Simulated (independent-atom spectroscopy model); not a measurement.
X-ray reflectivity of GaN / BaTiO₃ / Be / CdTe / SiO₂

Calculated: specular X-ray reflectivity by Parratt recursion with Névot-Croce roughness and Henke factors; no beam divergence or background; θ is the grazing angle of incidence, not 2θ. Photon energy 6930.3 eV; layers from the top.

```csv
layer,density (g/cm³),thickness (nm),roughness of its top (nm)
GaN,5.56,9.02,0.49
BaTiO₃,5.74,12.6,0.56
Be,1.81,39.1,0.18
CdTe,5.84,28.5,0.46
SiO₂,2.2,substrate,0.67
```

(θ (°), log₁₀ R): (0.060, 0.00), (0.070, -0.01), (0.080, -0.01), (0.090, -0.01), (0.100, -0.01), (0.110, -0.01), (0.120, -0.01), (0.130, -0.01), (0.140, -0.01), (0.150, -0.01), (0.160, -0.01), (0.170, -0.01), (0.180, -0.02), (0.190, -0.02), (0.200, -0.02), (0.210, -0.02), (0.220, -0.02), (0.230, -0.02), (0.240, -0.02), (0.250, -0.03), (0.260, -0.03), (0.270, -0.03), (0.280, -0.04), (0.290, -0.05), (0.300, -0.04), (0.310, -0.05), (0.320, -0.06), (0.330, -0.07), (0.340, -0.09), (0.350, -0.13), (0.360, -0.19), (0.370, -0.16), (0.380, -0.17), (0.390, -0.23), (0.400, -0.36), (0.410, -0.57), (0.420, -0.89), (0.430, -1.12), (0.440, -1.01), (0.450, -0.97), (0.460, -1.23), (0.470, -1.91), (0.480, -1.59), (0.490, -1.18), (0.500, -1.05), (0.510, -1.04), (0.520, -1.10), (0.530, -1.20), (0.540, -1.41), (0.550, -1.83)

The reflectivity stays below one half from 0.4° on. Away from its ends the grid shows 3 minima deeper than 0.02 in log₁₀ R, and log₁₀ R is -1.8 at 0.55°.
